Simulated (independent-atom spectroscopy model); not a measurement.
**Angle-resolved photoemission from 0.66 nm MgO on Al₂O₃**

Simulated: angle-resolved photoelectron peak ratio of a uniform film on a substrate, with effective attenuation lengths from TPP-2M inelastic mean free paths (nominal band gaps) corrected for elastic scattering by the single-scattering albedo, Dirac-Hartree-Slater cross sections, magic-angle geometry in the dipole approximation. Angles are from the surface normal. Film MgO (3.43 g/cm³) on Al₂O₃ (3.95 g/cm³), photon energy 1486.7 eV, peaks Mg 1s (film) and Al 2s (substrate).

Attenuation lengths: 0.555 nm for the film peak in the film, 2.81 nm for the substrate peak in the film and 2.81 nm in the substrate.

The ratio is R = R∞·[1 − exp(−d/(L_f cos θ))]/exp(−d/(L_s cos θ)), with L_f and L_s the first two lengths and R∞ = 3.287 the ratio of the bulk signals, which holds the third.

```tsv
emission angle (°)	film/substrate ratio
0	2.89
10	2.93
20	3.03
30	3.22
40	3.52
45	3.73
50	3.99
55	4.33
```
